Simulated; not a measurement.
Q: BRh (NiAs type, P6_3/mmc) is relaxed with the unnamed program at the PBEsol level (PAW). What lattice parameters of the conventional cell result?

A: a = 3.354 Å, c = 4.090 Å.

Q: Is it a metal or does it have a gap at this level?

A: No gap at this level.

The workflow started from a Materials Project entry (that database holds measured and hypothetical structures alike); the Crystallography Open Database copy checked does not list it. Its standing as an ambient phase is unchecked. The cell was relaxed with PBEsol under the symmetry of its start; whether a distortion lowers the energy is not shown. No spin polarisation was allowed. Spin–orbit coupling is left out wherever it is not named.

Potentials: the later of the program's two PAW sets.
